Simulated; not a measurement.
**Electron–phonon coupling and T_c of ThP, calculated with an electronic-structure code**

Space group Fm-3m (No. 225), 2 atoms in the cell of the first input below: a = 4.102 Å, b = 4.102 Å, c = 4.102 Å, α = 60.00°, β = 60.00°, γ = 60.00°.

The cell was built from a prototype of a structure type listed for this compound, relaxed without spin–orbit coupling to zero pressure (pressure 0.0 GPa with this functional, without spin–orbit coupling). Functional: PBEsol.

Input:

```yaml
crystal:
  lattice:
    - [0.0, 2.9005219563, 2.9005219563]
    - [2.9005219563, 0.0, 2.9005219563]
    - [2.9005219563, 2.9005219563, 0.0]
  atoms:
    - { symbol: Th, position: [0.5, 0.5, 0.5] }
    - { symbol: P, position: [0.0, 0.0, 0.0] }
basis:
  ecutwfc: 420
  ecutrho_ratio: 4
kpoints:
  mp_grid: { grid: [10, 10, 10] }
hamiltonian:
  xc: pbesol
scf:
  occupations: { method: methfessel_paxton, width: 0.2 }
output: {}
phonons:
  supercell: [2, 2, 2]
  qpath:
    path:
      - [[0.0, 0.0, 0.0], [0.5, 0.0, 0.5], [0.625, 0.25, 0.625]]
      - [[0.375, 0.375, 0.75], [0.0, 0.0, 0.0], [0.5, 0.5, 0.5], [0.5, 0.25, 0.75], [0.5, 0.0, 0.5]]
    npoints: 6
  electrical_resistivity: { mesh: [20, 20, 20], temperatures: [50, 100, 200, 300, 500] }
  superconductivity: { mesh: [20, 20, 20], eliashberg_equations: false }
```

```bash
dft run input.yaml --threads 8 --pin off --max-ram 15360MiB --backend cpu --events-out ev --progress --plain --runs-dir out
```

Time: 39 s on 8 threads of Intel(R) Xeon(R) Platinum 8488C (Sapphire Rapids) (shared host), peak memory 2.2 GiB.

On the finest mesh λ = 0.3133, ω_log = 16.013 meV, N(E_F) = 0.708 states per eV, spin and cell. λ by mesh: 20×20×20 0.313, 10×10×10 0.294, 5×5×5 0.309.

Q: What T_c does McMillan's formula in the Allen–Dynes form give for μ* = 0.10?

A: T_c = (ω_log/1.2) exp[−1.04(1+λ)/(λ − μ*(1+0.62λ))] = (185.82 K/1.2) × exp(−1.3658/0.1939) = 0.14 K (the run, unrounded: 0.13 K). λ still moved by 6 % between the two finest meshes, so T_c isn't settled to the digits shown. By mesh, finest first, the same formula gives 0.13, 0.08, 0.12 K.

| μ* | McMillan (K) | Allen–Dynes with strong-coupling factors (K) |
| --- | --- | --- |
| 0.08 | 0.29 | 0.30 |
| 0.10 | 0.13 | 0.14 |
| 0.12 | 0.05 | 0.05 |
| 0.13 | 0.03 | 0.03 |
| 0.14 | 0.01 | 0.01 |
| 0.16 | 0.00 | 0.00 |
| 0.20 | 0.00 | 0.00 |

Caveats: no spin-orbit coupling, which matters for these elements; small supercell, couplings not converged in it; with so small a supercell and a typed μ*, T_c can miss a measured one by a factor of two or more; λ is not converged in the mesh, and T_c depends on it steeply.
